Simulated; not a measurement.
# MoS2 with arsenic replacing S, one structure, two calculations

Cell: a supercell of MoS2 (space group P6_3/mmc) built from a COD entry, with the ions relaxed around the defect (PBE).

```cif
data_Mo8AsS15
_symmetry_space_group_name_H-M 'P3m1'
_symmetry_Int_Tables_number 156
_cell_length_a 6.3380
_cell_length_b 6.3380
_cell_length_c 12.3240
_cell_angle_alpha 90.000
_cell_angle_beta 90.000
_cell_angle_gamma 120.000
loop_
_atom_site_label
_atom_site_type_symbol
_atom_site_symmetry_multiplicity
_atom_site_Wyckoff_symbol
_atom_site_fract_x
_atom_site_fract_y
_atom_site_fract_z
Mo1 Mo 1 a 0.0000 0.0000 0.2502
Mo2 Mo 3 d 0.0002 0.5001 0.2498
Mo5 Mo 3 d 0.1675 0.8325 0.7520
Mo8 Mo 1 c 0.6667 0.3333 0.7507
As As 1 a 0.0000 0.0000 0.6087
S10 S 3 d 0.0007 0.5004 0.6246
S13 S 3 d 0.1665 0.8335 0.1230
S16 S 1 c 0.6667 0.3333 0.1230
S17 S 1 a 0.0000 0.0000 0.8760
S18 S 3 d 0.9972 0.4986 0.8783
S21 S 3 d 0.1667 0.8333 0.3772
S24 S 1 c 0.6667 0.3333 0.3769
```

One atom of each set is listed.

First run. Computed with an electronic-structure code: DFT, PBE, plane waves and PAW, scalar-relativistic, 420 eV cutoff, Γ-centred 4×4×2 k-points, Fermi–Dirac smearing 0.01 eV, cell charge -1.

| site | V_zz (10²¹ V/m²) | η |
| --- | --- | --- |
| Mo1 | -7.92 | 0.00 |
| Mo2 | -7.65 | 0.00 |
| Mo5 | -7.51 | 0.03 |
| Mo8 | -6.40 | 0.00 |
| As | -12.05 | 0.00 |
| S10 | -5.18 | 0.28 |
| S13 | -5.30 | 0.01 |
| S16 | -5.33 | 0.00 |
| S17 | -5.07 | 0.00 |
| S18 | -4.38 | 0.07 |
| S21 | -4.88 | 0.05 |
| S24 | -5.36 | 0.00 |

Second run. The same atoms and settings, except that the functional is r2SCAN and the cutoff is 500 eV.

Task: Given the first result, estimate the second.

Result: 

```tsv
site	V_zz	η	change of V_zz
Mo1	-8.00	0.00	-0.08
Mo2	-7.73	0.00	-0.08
Mo5	-7.59	0.00	-0.08
Mo8	-6.58	0.00	-0.18
As	-12.89	0.00	-0.84
S10	-5.27	0.28	-0.09
S13	-5.39	0.01	-0.09
S16	-5.42	0.00	-0.09
S17	-5.10	0.00	-0.03
S18	-4.44	0.09	-0.06
S21	-5.00	0.04	-0.12
S24	-5.44	0.00	-0.08
```

The largest change of V_zz is on As, from -12.05 to -12.89. In per cent, |V_zz| changes by +1 to +3 on Mo, +7 on As, +1 to +3 on S (all sites that start above 0.5).

The defect repeats with the cell of 24 atoms, so it feels its images: sites between two images don't show the values beside a lone defect, and zeros or small values of η there can come from the images' arrangement. Mo and S carry a gradient in the pure host already, so the values there aren't the defect's effect alone. The relaxation keeps the site symmetry 3m of the start, so the impurity can move only along its axis; a start off the site could end lower. A uniform background compensates the cell's charge. Without spin–orbit coupling (the program notes it for Mo) the gradients can shift by some per cent, and by up to a factor of two, as the program warns.

Of two timed runs behind this (inputs of 24 atoms), the shorter took 3 min of wall time and the longer 3.6 min, on one thread of Arm Neoverse V1. Launch command: `dft run input.yaml --threads 1 --pin off --max-ram 3072MiB --backend cpu --events-out ev --progress --plain --runs-dir out`. The machines were shared with other jobs. The program was a development build.
